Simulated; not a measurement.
The slice is one period of a {110} plane through atoms; its size isn't given.

These are r2SCAN (plane waves to 500 eV, PAW, scalar-relativistic) values and carry that method's errors. Inside the PAW spheres the values are not all-electron values, and peaks at nuclei hang on which shells count as valence.

```
|66666543221111223456666|
|66665443211111123445666|
|66655432211001122345566|
|66554332110000112334556|
|55544322100000012234455|
|44433221100000011223344|
|33332211000000001122333|
|33332211000000001122333|
|44432211000000001122344|
|66543221000000001223456|
|77765421100000011245677|
|99876532110000112356789|
|99987643211001123467899|
|99998753211111123578999|
|99999764211111124679999|
|99999864211111124689999|
|99999764211111124679999|
|99998753211111123578999|
|99987643211001123467899|
|99876532110000112356789|
|77765421100000011245677|
|66543221000000001223456|
|44432211000000001122344|
|33332211000000001122333|
|33332211000000001122333|
|44433221100000011223344|
|55544322100000012234455|
|66554332110000112334556|
|66655432211001122345566|
|66665443211111123445666|
|66666543221111223456666|
|66666543221111223456666|
```
Scale: ten equal steps from -0.87 (start of '0') to 0.71 (end of '9'), in the order '0123456789'. Values: log₁₀ of the valence density in e/Å³. The map has 23 points along u (one character each, u = 0 at the left) and 32 along v (v = 0 in the bottom row). The scale is logarithmic, as a density can span decades between atoms and voids.

```
|xxxxxx779999998866442222222244668899999977xxxx|
|xxxxxx889999998866442211112244668899999988xxxx|
|6677889999999977664422111122446677999999998877|
|9999999999998877553322111122335577889999999999|
|9999999999887766442211111111224466778899999999|
|8888887777666644332211000011223344666677778888|
|4444444444443333221111000011112233334444444444|
|1111111111111111110000000000001111111111111111|
|2222111100000000000000000000000000000000111122|
|5555443311000000000000000000000000000011334455|
|8888886644220000000000111100000000002244668888|
|9999999977552200000000111100000000225577999999|
|8899999999773311000011111111000011337799999999|
|xxxxxx999988552200001111111100002255889999xxxx|
|xxxxxx999999662200001111111100002266999999xxxx|
|xxxxxx889999662200001111111100002266999988xxxx|
|xxxxxx999999662200001111111100002266999999xxxx|
|xxxxxx999988552200001111111100002255889999xxxx|
|8899999999773311000011111111000011337799999999|
|9999999977552200000000111100000000225577999999|
|8888886644220000000000111100000000002244668888|
|5555443311000000000000000000000000000011334455|
|2222111100000000000000000000000000000000111122|
|1111111111111111110000000000001111111111111111|
|4444444444443333221111000011112233334444444444|
|8888887777666644332211000011223344666677778888|
|9999999999887766442211111111224466778899999999|
|9999999999998877553322111122335577889999999999|
|6677889999999977664422111122446677999999998877|
|xxxxxx889999998866442211112244668899999988xxxx|
|xxxxxx779999998866442222222244668899999977xxxx|
|xxxxxx669999998866442222222244668899999966xxxx|
```
Scale: ten equal steps from 0.10 (start of '0') to 0.79 (end of '9'), in the order '0123456789'. Values: electron localisation function (ELF). The map has 23 points along u (two characters each, u = 0 at the left) and 32 along v (v = 0 in the bottom row). Points within 0.4 Å of a nucleus are blanked (x), as the pseudised field means little there.

Question: Which relaxed crystal do these maps come from?
A) HfC (rock salt)
B) LiCl (rock salt)
C) NbC (rock salt)
D) PbS (rock salt)

Answer: C, NbC (rock salt). Atoms on the slice: C at (0.00, 0.00); Nb at (0.00, 0.50)

All were relaxed with their symmetry unable to fall. HfC is run without spin polarisation. NbC is run without spin polarisation. Spin-orbit coupling is left out.
